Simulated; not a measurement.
A starting guess for CsBr:

```yaml
crystal:
  lattice:
    - [4.28600, 0.00000, 0.00000]
    - [0.00000, 4.28600, 0.00000]
    - [0.00000, 0.00000, 4.28600]
  atoms:
    - { symbol: Cs, position: [0.00000, 0.00000, 0.00000] }
    - { symbol: Br, position: [0.50000, 0.50000, 0.50000] }
```

### Question
What pressure does PBE (plane waves, PAW) find here?

### Answer
1.1 GPa.

### Question
Cell and atoms are relaxed under the start's symmetry. What changes?

### Answer
The volume grows by 7.4 % and the energy changes by -9 meV/atom; space group Pm-3m. Structure at the end of this first relaxation, on a coarse k-mesh:
```yaml
crystal:
  lattice:
    - [4.38931, 0.00000, 0.00000]
    - [0.00000, 4.38931, 0.00000]
    - [0.00000, 0.00000, 4.38931]
  atoms:
    - { symbol: Cs, position: [0.00000, 0.00000, 0.00000] }
    - { symbol: Br, position: [0.50000, 0.50000, 0.50000] }
```

Symmetry was held in the PBE relaxation. Scalar-relativistic: spin–orbit coupling is off unless named, which matters more the heavier the elements.

Potentials: the later of the program's two PAW sets.
